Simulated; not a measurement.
The relaxed structure here is a generated cell of GaCuSe2: the first start was made by a random draw of sites in a space group, and the end was not matched to a known phase here, so it may be hypothetical. Known forms of GaCuSe2 include space group No. 122.

A relaxed structure of GaCuSe₂. Space group Immm (No. 71). All values below come from PBE (plane waves to 420 eV, PAW, scalar-relativistic).

```cif
data_Cu2Ga2Se4
_chemical_formula_sum 'Cu2 Ga2 Se4'
_space_group_name_H-M_alt 'Immm'
_space_group_IT_number 71
_space_group_name_Hall '-I 2 2'
_cell_length_a 3.87205
_cell_length_b 3.97617
_cell_length_c 10.46290
_cell_angle_alpha 90.000
_cell_angle_beta 90.000
_cell_angle_gamma 90.000
loop_
_space_group_symop_operation_xyz
  'x, y, z'
  '-x, -y, -z'
  '-x, -y, z'
  'x, y, -z'
  'x, -y, -z'
  '-x, y, z'
  '-x, y, -z'
  'x, -y, z'
  'x+1/2, y+1/2, z+1/2'
  '-x+1/2, -y+1/2, -z+1/2'
  '-x+1/2, -y+1/2, z+1/2'
  'x+1/2, y+1/2, -z+1/2'
  'x+1/2, -y+1/2, -z+1/2'
  '-x+1/2, y+1/2, z+1/2'
  '-x+1/2, y+1/2, -z+1/2'
  'x+1/2, -y+1/2, z+1/2'
loop_
_atom_site_label
_atom_site_type_symbol
_atom_site_symmetry_multiplicity
_atom_site_Wyckoff_symbol
_atom_site_fract_x
_atom_site_fract_y
_atom_site_fract_z
_atom_site_occupancy
Cu1 Cu 2 b 0.50000 0.00000 0.00000 1
Ga1 Ga 2 d 0.00000 0.50000 0.00000 1
Se1 Se 4 j 0.50000 0.00000 0.22514 1
```
(The calculation used a cell of 4 atoms; values per cell refer to that cell.)

```json
{
 "volume_per_atom": "20.14 Å³",
 "band_gap": "zero (metallic)",
 "Density of states at the Fermi level": "about 0.39 states/eV/atom (0.05 eV Fermi–Dirac broadening, 17×17×17 k-mesh)",
 "shortest_distances": "Cu–Se 2.36 Å; Cu–Ga 2.78 Å; Se–Se 2.82 Å; Ga–Se 2.88 Å",
 "k-mesh": "17×17×17"
}
```

Band energies at high-symmetry points (eV from the Fermi level; labels of this space group; no spin-orbit coupling), from −5 eV up to 5.0 eV:

```tsv
point	energies
Γ	-4.74 -4.49 -4.49 -3.23 -3.07 -2.81 -2.74 -1.02 0.62 0.86 2.58 2.65 3.84
X	-4.60 -4.29 -4.02 -3.33 -3.31 -3.24 -3.07 -2.07 0.08 1.51 1.87 1.94 2.45 2.86 3.50 3.76
F2	-4.39 -4.04 -3.70 -3.46 -3.43 -2.98 -2.80 -2.70 -2.31 -1.28 -0.93 1.54 2.96 4.32
Σ0	-4.39 -4.04 -3.70 -3.46 -3.43 -2.98 -2.80 -2.70 -2.31 -1.28 -0.93 1.54 2.96 4.32
Y0	-4.40 -4.05 -3.73 -3.43 -3.36 -2.98 -2.77 -2.64 -2.19 -1.13 -0.69 1.55 2.86 4.54
U0	-4.40 -4.05 -3.73 -3.43 -3.36 -2.98 -2.77 -2.64 -2.19 -1.13 -0.69 1.55 2.86 4.54
R	-3.93 -3.59 -3.46 -3.34 -2.85 -2.62 -2.32 -1.79 -1.63 -1.62 0.41 4.22 4.30
W	-3.30 -3.29 -2.93 -2.91 -2.54 -1.31 -1.26 -1.04 1.85 2.78 2.81
```

No spin polarisation in the result.

It was reached from a disturbed copy of a P4₂/nnm (No. 134) cell, against which it lies -0.17 eV/atom.
